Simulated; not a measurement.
One crystal and one scan (energy over volume and axial ratio) at two levels, r2SCAN+rVV10 (plane waves to 500 eV, PAW, scalar-relativistic) and PBE-D3(BJ) (plane waves to 420 eV, PAW, scalar-relativistic), each from its own relaxed cell and on its own mesh. The cell shown is that of r2SCAN+rVV10.

TaS₂ (CdI2 type)

```
CELL_PARAMETERS angstrom
      3.36644     0.00000     0.00000
     -1.68322     2.91543     0.00000
      0.00000     0.00000     5.95434
ATOMIC_POSITIONS crystal
  Ta 0.00000 0.00000 0.00000
  S  0.33333 0.66667 0.25511
  S  0.66667 0.33333 0.74489
```

Grid over V/V₀ and (c/a)/(c/a)₀, subscript 0 meaning the relaxed cell; the conventional c axis lies along z; no internal relaxation.

The energy includes the smearing's −TS. Spin-orbit coupling is left out, though Ta is heavy. TaS2 is run without spin polarisation. TaS2 was relaxed with its symmetry unable to fall. As the atoms are clamped, bonds stretch with the cell, which overstates energies and stresses. With partly filled bands, the response to shear is sensitive to the k mesh, so small differences along c/a are uncertain. Percentages come from the unrounded values.

Results of r2SCAN+rVV10:

| Quantity | Result |
|---|---|
| Lattice constant a (Å) | 3.366 |
| Lattice constant c (Å) | 5.954 |
| Relaxed volume (Å³/atom) | 19.48 |
| Modulus against c/a change at fixed volume, (3/4V)·∂²E/∂(ln c/a)² (fit, atoms clamped) (GPa) | 58 |

Question: Estimate the PBE-D3(BJ) values.

Answer: 
| quantity | PBE-D3(BJ) | r2SCAN+rVV10 − PBE-D3(BJ) |
|---|---|---|
| Lattice constant a (Å) | 3.329 | +0.037 (+1.1 %) |
| Lattice constant c (Å) | 5.786 | +0.168 (+2.9 %) |
| Relaxed volume (Å³/atom) | 18.51 | +0.97 (+5.2 %) |
| Modulus against c/a change at fixed volume, (3/4V)·∂²E/∂(ln c/a)² (fit, atoms clamped) (GPa) | 62 | -4 (-6 %) |

r2SCAN+rVV10 gives the higher value for: lattice constant a; lattice constant c; relaxed volume. r2SCAN+rVV10 gives the lower value for: modulus against c/a change at fixed volume.

(Under strain, the slope of the energy per volume gives the stress and its curvature an elastic modulus.)
